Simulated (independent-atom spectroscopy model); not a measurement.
# X-ray reflectivity of CoSi₂ / Al₂O₃

Model calculation of the specular X-ray reflectivity by Parratt recursion with Névot-Croce roughness and Henke factors; no beam divergence or background; θ is the grazing angle of incidence, not 2θ. Photon energy 8047.8 eV; layers from the top.

```csv
layer,density (g/cm³),thickness (nm),roughness of its top (nm)
CoSi₂,4.87,2.82,0.25
Al₂O₃,3.95,substrate,0.78
```

| θ (°) | log₁₀ R |
| --- | --- |
| 0.1 | -0.02 |
| 0.15 | -0.03 |
| 0.2 | -0.04 |
| 0.25 | -0.06 |
| 0.3 | -0.56 |
| 0.35 | -1.13 |
| 0.4 | -1.46 |
| 0.45 | -1.71 |
| 0.5 | -1.91 |
| 0.55 | -2.08 |
| 0.6 | -2.23 |
| 0.65 | -2.37 |
| 0.7 | -2.51 |
| 0.75 | -2.63 |
| 0.8 | -2.75 |
| 0.85 | -2.86 |
| 0.9 | -2.97 |
| 0.95 | -3.08 |
| 1 | -3.19 |
| 1.05 | -3.29 |
| 1.1 | -3.39 |
| 1.15 | -3.49 |
| 1.2 | -3.58 |
| 1.25 | -3.68 |
| 1.3 | -3.77 |
| 1.35 | -3.85 |
| 1.4 | -3.93 |
| 1.45 | -4.01 |
| 1.5 | -4.08 |
| 1.55 | -4.15 |
| 1.6 | -4.22 |
| 1.65 | -4.28 |
| 1.7 | -4.34 |
| 1.75 | -4.40 |
| 1.8 | -4.45 |
| 1.85 | -4.51 |
| 1.9 | -4.56 |
| 1.95 | -4.61 |
| 2 | -4.67 |
| 2.05 | -4.72 |
| 2.1 | -4.77 |
| 2.15 | -4.82 |
| 2.2 | -4.87 |
| 2.25 | -4.92 |
| 2.3 | -4.97 |
| 2.35 | -5.02 |
| 2.4 | -5.07 |
| 2.45 | -5.12 |
| 2.5 | -5.17 |
| 2.55 | -5.22 |
| 2.6 | -5.27 |
| 2.65 | -5.32 |
| 2.7 | -5.37 |
| 2.75 | -5.41 |
| 2.8 | -5.46 |
| 2.85 | -5.51 |
| 2.9 | -5.55 |
| 2.95 | -5.60 |
| 3 | -5.65 |
| 3.05 | -5.69 |

The reflectivity stays below one half from 0.3° on. Away from its ends the grid shows no minima deeper than 0.02 in log₁₀ R, and log₁₀ R is -5.7 at 3.05°.
